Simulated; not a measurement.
ScPd3N (anti-perovskite) was relaxed and computed twice (plane waves, PAW), once with PBE and once with PBEsol.

```
                                                         run 1                                                                         run 2
--------------------  ----------------------------------------  ----------------------------------------------------------------------------
cell                  a = b = c = 4.1438 Å, α = β = γ = 90.00°  a = 4.2033 Å, b = 4.2033 Å, c = 4.2033 Å, α = 90.00°, β = 90.00°, γ = 90.00°
ΔH_f (eV/atom)                                           -0.28                                                                         -0.20
B₀ by P(V) fit (GPa)                                       182                                                                           159
```

**Question.** Which run used which functional?

**Answer.** Run 1 is PBEsol, run 2 is PBE.

Typed or built starts, not in the databases checked: ScPd3N, anti-perovskite. All cells were relaxed under the symmetry of their starts (and spin orders); stability against distortions was not tested throughout. Rows with no word on spin ran without spin polarisation. Spin–orbit coupling is left out wherever it is not named.

Potentials: the later of the program's two PAW sets.

The program is a plane-wave DFT code.

Formation energies count from the lowest solids of the elements computed at the same level, not from gases.
